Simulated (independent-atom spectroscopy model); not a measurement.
# MnRh: photoelectron survey

Material: MnRh, density 9.293 g/cm³ (from a cell in the Crystallography Open Database). Simulated without chemical shifts from Dirac-Slater cross sections, dipole angular factors and TPP-2M paths; analyser transmission is flat. The TPP-2M gap parameter is set to 0, which shortens the paths if the solid is an insulator. Listed are full shells bound by more than 14 eV, with kinetic energy above 150 eV and area above 1 % of the strongest (a doublet is listed only if both partners pass the cuts on binding and kinetic energy, and then whole if its stronger partner passes 1 %); Auger lines and the 2s levels of N, O and F are left out, and shallow levels are bands in real solids.

Input settings:

```yaml
task: "xps"
elements: ["Mn", "Rh"]
counts: [1, 1]
density: 9.293   # g/cm^3
photon_energy: 1486.7   # eV
source_analyser_angle: 60   # deg
valence_electrons: 16
tpp_gap_parameter: 0.0   # eV
```

Conditions: photon energy 1486.7 eV, 60° between source and analyser.

Peaks as binding energy (eV) (assignment, relative intensity): 47.2 (Mn 3p, 20.2), 47.3 (Rh 4p3/2, 16.8), 50.5 (Rh 4p1/2, 8.6), 81.4 (Rh 4s, 8.1), 82.3 (Mn 3s, 9.8), 307.2 (Rh 3d5/2, 100.0), 311.9 (Rh 3d3/2, 68.9), 496.5 (Rh 3p3/2, 79.4), 521.3 (Rh 3p1/2, 39.2), 628.1 (Rh 3s, 27.8), 638.7 (Mn 2p3/2, 86.0), 649.9 (Mn 2p1/2, 44.1), 769.1 (Mn 2s, 37.8).

**Question.** How do the shares of the listed intensity compare with the atomic fractions?

**Answer.** Rh: 63.8 % of the intensity, 50.0 % of the atoms; Mn: 36.2 % of the intensity, 50.0 % of the atoms. Subshell cross sections and mean free paths differ from peak to peak.
